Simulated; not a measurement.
Input and command of a plane-wave DFT calculation:

```yaml
crystal:
  lattice:
    - [0.0, 3.4483242731, 3.4483242731]
    - [3.4483242731, 0.0, 3.4483242731]
    - [3.4483242731, 3.4483242731, 0.0]
  atoms:
    - { symbol: Sc, position: [0.25, 0.25, 0.25] }
    - { symbol: Sc, position: [0.75, 0.75, 0.75] }
    - { symbol: Pt, position: [0.0, 0.0, 0.0] }
basis:
  ecutwfc: 420
kpoints:
  mp_grid: { grid: [4, 4, 4] }
hamiltonian:
  xc: pbesol
scf:
  occupations: { method: gaussian, width: 0.1 }
output:
  forces: true
  stress: true
  eigenvalues: true
```

```bash
dft run input.yaml --threads 1 --pin off --max-ram 2560MiB --backend cpu --events-out ev --progress --plain --runs-dir out
```

Processor: Arm Neoverse V1, 1 thread, on a host shared with other jobs.

Problem. How long does it run, and how much memory does it take?

Solution. About 1.6 s on 1 thread of Arm Neoverse V1 (shared host), peak memory 0.32 GiB. It solves 24 bands at 8 k points (the mesh reduced by symmetry) with about 1639 plane waves, in 7 SCF iterations.
